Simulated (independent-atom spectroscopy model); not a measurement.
# Electron backscattering and penetration of La₂S₃

Material: La₂S₃, density 4.928 g/cm³ (from a DFT-relaxed cell). Monte Carlo simulation with 6000 electron tracks, free-atom Dirac elastic cross sections and the Joy-Luo stopping power; no straggling, secondaries or channelling.

Beam tilt 45° from the normal.

```
beam (keV)  backscatter coefficient  mean exit energy / beam energy  depth holding 99 % of tracks (nm)  median deposition depth (nm)  radius holding 90 % of exits (nm)
         5                     0.45                            0.74                                200                            53                                110
        30                     0.49                            0.76                               3600                           980                               2000
        50                     0.48                            0.77                               8100                          2300                               4800
```

Run: 2.1 s of CPU time on 1 thread of Intel(R) Xeon(R) Processor @ 2.60GHz (shared host), peak memory 0.87 GiB.
